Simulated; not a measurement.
Simulated powder pattern, Mo Kα, λ = 0.71073 Å (kinematic, ideal powder, no thermal factors, no anomalous dispersion; the 30 strongest lines at most, above 1 %, up to 2θ = 45°):

```tsv
2θ (°)	d (Å)	I/Imax (%)
9.91	4.112	21
10.13	4.023	17
10.25	3.977	14
14.20	2.876	90
14.28	2.859	95
14.44	2.828	100
17.54	2.330	75
19.90	2.056	38
20.35	2.012	35
20.59	1.988	34
24.68	1.663	47
24.95	1.645	42
25.10	1.636	38
28.62	1.438	24
28.79	1.429	24
29.11	1.414	23
31.79	1.298	9.3
31.83	1.296	9.9
32.48	1.271	10.0
32.79	1.259	9.7
33.49	1.234	10
34.04	1.214	9.5
34.34	1.204	9.3
35.51	1.165	23
38.07	1.089	11
38.18	1.087	10
38.38	1.081	11
38.65	1.074	11
38.67	1.073	10
38.84	1.069	10
```

The pattern belongs to a structure relaxed with plane-wave PAW PBEsol.

Task: Pick the material that matches.
A) SrRuO3, cubic perovskite
B) Nb2O5, C2/c (Nb on 8f, O on 8f, O on 4e, O on 8f)
C) BaTiNOF, Pmmm (Pearson symbol oP5)
D) BeF2, P3_121 (Be on 3a, F on 6c)

Result: C, BaTiNOF, Pmmm (Pearson symbol oP5)

Task: Give the lattice parameters.

Result: a = 3.977 Å, b = 4.023 Å, c = 4.112 Å.

The start of the workflow was typed in or built on a structure type; neither database checked (COD, Materials Project) lists it. Whether it is the stable phase at ambient conditions was not checked. The cell was relaxed with PBEsol under the symmetry of its start. At this level the phase is dynamically unstable (imaginary phonons). The workflow began spin-polarised and lost its moments. Scalar-relativistic: spin–orbit coupling is off unless named, which matters more the heavier the elements.

Potentials: the earlier of the program's two PAW sets. The files were generated under PBE; for other functionals the program regenerates the frozen cores, and for LDA and PBEsol the local potential too.
